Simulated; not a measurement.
# SrMg: course of a relaxation

Computed with DFT r2SCAN, scalar-relativistic, plane waves, PAW. Settings: 500 eV cutoff, 12×12×12 k-mesh, Gaussian smearing of 0.10 eV, no spin polarisation.

What was changed: relaxed at 25 GPa.

Other phases may be more stable at this pressure.

Command:

```bash
dft run input.yaml --threads 1 --pin off --max-ram 2560MiB --backend cpu --events-out ev --progress --plain --runs-dir out
```

Input:

```yaml
crystal:
  lattice:
    - [3.6629961231, 0.0, 0.0]
    - [0.0, 3.6629961231, 0.0]
    - [0.0, 0.0, 3.6629961231]
  atoms:
    - { symbol: Sr, position: [0.5, 0.5, 0.5] }
    - { symbol: Mg, position: [0.0, 0.0, 0.0] }
basis:
  ecutwfc: 500
kpoints:
  mp_grid: { grid: [12, 12, 12] }
hamiltonian:
  xc: r2scan
scf:
  occupations: { method: gaussian, width: 0.1 }
output:
  forces: true
  stress: true
  eigenvalues: true
relax:
  adjacent_minimum: "off"
  f_tol: 0.008
  max_steps: 50
  cell: { stress_tol: 0.08, p_target: 25.0 }
```

F is the free energy. Steps run on the plane waves of an earlier cell, but the last one, and at times one on the way, on a freshly chosen basis, so a repeated geometry can differ a little in energy. The relaxation lowers the enthalpy F + PV at the target pressure, so F itself can rise.

Steps:

```
step F − F(1) (eV) largest force component (eV/Å) V (Å³/atom) P (GPa)
   1         0.0000                           0.000       24.574    17.22
   2         0.9885                           0.000       21.153    30.22
   3         0.5611                           0.000       22.406    24.67
   4         0.5858                           0.000       22.326    24.99
   5         0.5865                           0.000       22.326    24.99
```

Relaxed structure:

```yaml
crystal:
  lattice:
    - [3.54770, 0.00000, 0.00000]
    - [0.00000, 3.54770, 0.00000]
    - [0.00000, 0.00000, 3.54770]
  atoms:
    - { symbol: Sr, position: [0.50000, 0.50000, 0.50000] }
    - { symbol: Mg, position: [0.00000, 0.00000, 0.00000] }
```

It takes space group Pm-3m (No. 221, cubic). Conventional cell: a = 3.548 Å, b = 3.548 Å, c = 3.548 Å, α = 90.00°, β = 90.00°, γ = 90.00°. Sr (site symmetry m-3m) has 8 Mg at 3.07 Å as nearest neighbours. Around Mg (site symmetry m-3m) lie 8 Sr at 3.07 Å.

The run converged. Time: 47 s on 1 thread of Arm Neoverse V1, on a shared host, peak memory 0.44 GiB.